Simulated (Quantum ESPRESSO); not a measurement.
## How field gradients follow strain in TaN (P-6m2)

```
TaN
1.0
    2.93994     0.00000     0.00000
   -1.46997     2.54606     0.00000
    0.00000     0.00000     2.89018
Ta N
1 1
Direct
  0.00000   0.00000   0.50000
  0.66667   0.33333   0.00000
```
Geometry: a computed entry of the Materials Project; it was not checked against measured cells. It is TaN in P-6m2; whether this form has been observed was not checked. Stability against distortions was not tested. The run has no spin polarisation.

Isotropic strain: all lattice vectors are scaled together, so the volume changes by about three times as much; fractional positions kept.

Method: field gradients by PBE PAW (JTH datasets; density from pw.x of a modified build of Quantum ESPRESSO, gradients reconstructed from it by a script), 25 Ha, k-mesh 15×15×14 through Γ. Values are those of the named site's first atom. Cores are frozen. Ta had no test against all-electron runs. Spin–orbit coupling is left out, a limit on Ta. This crystal comes out metallic or nearly gapless here; its field gradients are sensitive to mesh and smearing.

Unchanged cell: Vzz Ta (a.u.) = 0.275, Vzz N (a.u.) = 0.010.

**Question.** How do these values move along the path (lattice scale factor: 0.98, 0.99, 1.01, 1.02)?

**Answer.** 
```json
[
 {"lattice scale factor": "0.98", "Vzz Ta (a.u.)": "0.193", "Vzz N (a.u.)": "0.001"},
 {"lattice scale factor": "0.99", "Vzz Ta (a.u.)": "0.236", "Vzz N (a.u.)": "0.006"},
 {"lattice scale factor": "1", "Vzz Ta (a.u.)": "0.275", "Vzz N (a.u.)": "0.010"},
 {"lattice scale factor": "1.01", "Vzz Ta (a.u.)": "0.309", "Vzz N (a.u.)": "0.015"},
 {"lattice scale factor": "1.02", "Vzz Ta (a.u.)": "0.338", "Vzz N (a.u.)": "0.019"}
]
```

As single numbers, gradients under 0.02 a.u. lie near what cutoff and mesh leave (some 0.003 a.u. in our sweeps); these rows share cutoff and mesh counts, so their differences are steadier.
